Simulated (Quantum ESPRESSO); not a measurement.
**How field gradients follow strain in H4BrN (P-43m)**

```
CELL_PARAMETERS angstrom
      4.00010     0.00000     0.00000
      0.00000     4.00010     0.00000
      0.00000     0.00000     4.00010
ATOMIC_POSITIONS crystal
  H  0.14921 0.14921 0.85079
  H  0.14921 0.85079 0.14921
  H  0.85079 0.85079 0.85079
  H  0.85079 0.14921 0.14921
  Br 0.50000 0.50000 0.50000
  N  0.00000 0.00000 0.00000
```
Geometry: a computed entry of the Materials Project; it was not checked against measured cells. It is H4BrN in P-43m; whether this form has been observed was not checked. Stability against distortions was not tested. Forces on the atoms reach 0.15 eV/Å at this level.

Isotropic strain: all lattice vectors are scaled together, so the volume changes by about three times as much; fractional positions kept.

Method: field gradients by PBE PAW (JTH datasets; density from pw.x of a modified build of Quantum ESPRESSO, gradients reconstructed from it by a script), 30 Ha, k-mesh 6×6×6 through Γ. Values are those of the named site's first atom. Cores are frozen. Against all-electron runs on small test molecules, this scheme's |Vzz| missed by −3 to +1 % on H, −5 % on Br, under 1 % on N.

Unchanged cell: Vzz H (a.u.) = 0.291.

How do these values move along the path (lattice scale factor: 0.98, 0.99, 1.01, 1.02)?


```
lattice scale factor  Vzz H (a.u.)
--------------------  ------------
0.98                         0.337
0.99                         0.314
1                            0.291
1.01                         0.270
1.02                         0.251
```
